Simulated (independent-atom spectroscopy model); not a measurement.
La₂MgSe₄: microprobe k-ratios

Material: La₂MgSe₄, density 4.518 g/cm³ (from a DFT-relaxed cell). k-ratios are calculated against notional pure-element standards by Monte Carlo with 8000 tracks; absorption is included, secondary fluorescence is not, and H to Be give no line.

Input settings:

```yaml
task: "epma"
elements: ["La", "Mg", "Se"]
counts: [2, 1, 4]
density: 4.518   # g/cm^3
beam_energy: 15.0   # keV
take_off_angle: 52.5   # deg
```

Beam 15 keV at normal incidence, take-off angle 52.5°.

| line | mass share (%) | k-ratio | k / mass fraction | escaping fraction | mean depth (nm) |
| --- | --- | --- | --- | --- | --- |
| La Lα | 45.0 | 0.417 | 0.93 | 0.94 | 330 |
| Mg Kα | 3.9 | 0.0273 | 0.69 | 0.48 | 410 |
| Se Lα | 51.1 | 0.344 | 0.67 | 0.52 | 410 |

Run: 0.72 s of CPU time on 1 thread of Intel(R) Xeon(R) Processor @ 2.60GHz (shared host), peak memory 0.87 GiB. The time includes the standards where they had not yet been cached.
